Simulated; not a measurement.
SiGe (R-3m), relaxed with PBEsol (plane waves, PAW): a = b = 3.9209 Å, c = 19.1753 Å, α = β = 90.00°, γ = 120.00°.

| Item | Value |
|---|---|
| gap (eV) | 0.33 |
| ΔH_f (eV/atom) | 0.01 |
| B₀ by P(V) fit (GPa) | 80.8 |
| K_Hill (GPa) | 81.0 |
| G_Hill (GPa) | 56.6 |
| electron conductivity mass (mₑ) | 0.19 |
| Θ_D (K) | 451 |

### Question
The same phase is relaxed and computed with r²SCAN in the same code. What are the cell and these values now?

### Answer
a = b = 3.924 Å, c = 19.197 Å, α = β = 90.00°, γ = 120.00°.

* **gap (eV)**: 0.65
* **ΔH_f (eV/atom)**: 0.01
* **B₀ by P(V) fit (GPa)**: 84.3
* **K_Hill (GPa)**: 84.6
* **G_Hill (GPa)**: 63.3
* **electron conductivity mass (mₑ)**: 0.21
* **Θ_D (K)**: 476

Typed or built starts, not in the databases checked: SiGe, R-3m (Si on 6c, Ge on 6c). All cells were relaxed under the symmetry of their starts (and spin orders); stability against distortions was not tested throughout. Scalar-relativistic: spin–orbit coupling is off unless named, which matters more the heavier the elements.

Potentials: the earlier of the program's two PAW sets. The files were generated under PBE; for other functionals the program regenerates the frozen cores, and for LDA and PBEsol the local potential too.

The program is a plane-wave DFT code.

Formation energies count from the lowest solids of the elements computed at the same level, not from gases.
